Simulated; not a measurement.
Here is the system:

Starting cell, hypothetical WGe2 (fluorite type, space group Fm-3m):

```yaml
crystal:
  lattice:
    - [0.00000, 6.12632, 6.12632]
    - [3.06316, 0.00000, 3.06316]
    - [3.06316, 3.06316, 0.00000]
  atoms:
    - { symbol: W, position: [0.00000, 0.00000, 0.00000] }
    - { symbol: W, position: [0.50000, 0.00000, 0.00000] }
    - { symbol: Ge, position: [0.12500, 0.25000, 0.25000] }
    - { symbol: Ge, position: [0.62500, 0.25000, 0.25000] }
    - { symbol: Ge, position: [0.37500, 0.75000, 0.75000] }
    - { symbol: Ge, position: [0.87500, 0.75000, 0.75000] }
```

Scan: atom 6 (Ge, nearest neighbour W at 2.653 Å; its periodic images, 4.3 Å or more away, move with it) is displaced towards the nearest neighbour, direction (-0.577, -0.577, 0.577) in Cartesian axes, by s. The other atoms stay.

Method: PBE (plane waves to 420 eV, PAW, scalar-relativistic). k mesh 11×11×11 (Γ-centred), Fermi-Dirac smearing 0.05 eV. Energies are smeared free energies. Left out: 2 of 11 points, with atoms too close for the PAW data. With partly filled bands, energies and forces of such displacements shift with the k mesh and the smearing. Spin-orbit coupling is left out, though W is heavy. WGe2 is run without spin polarisation. WGe2 was placed on the fluorite prototype; in this space group it isn't among the measured cells at hand, so it is a hypothetical phase, unless it forms under other conditions. WGe2 was relaxed with its symmetry unable to fall. The zero of ΔE is the undisplaced structure.

The scan covers s from -0.800 to 0.480 Å in 9 points.

Task: Is the energy the same for displacements of ±0.480 Å, and if not, which side lies higher?

Result: Not even: the positive side lies higher at ±0.480 Å. With its periodic images moving along, the atom's site symmetry in this cell is 3m.

Task: What force acts on the atom along the line at s = -0.800 Å?

Result: 0.825 eV/Å.

Task: What is the energy change at s = 0.480 Å?

Result: 1154 meV/cell.

Task: What is the force constant k = d²E/ds² of this move at s = 0?

Result: 4.38 eV/Å².

(A displaced cell: forces are minus the slopes of the energy, force constants its curvatures, and phonons follow from these.)
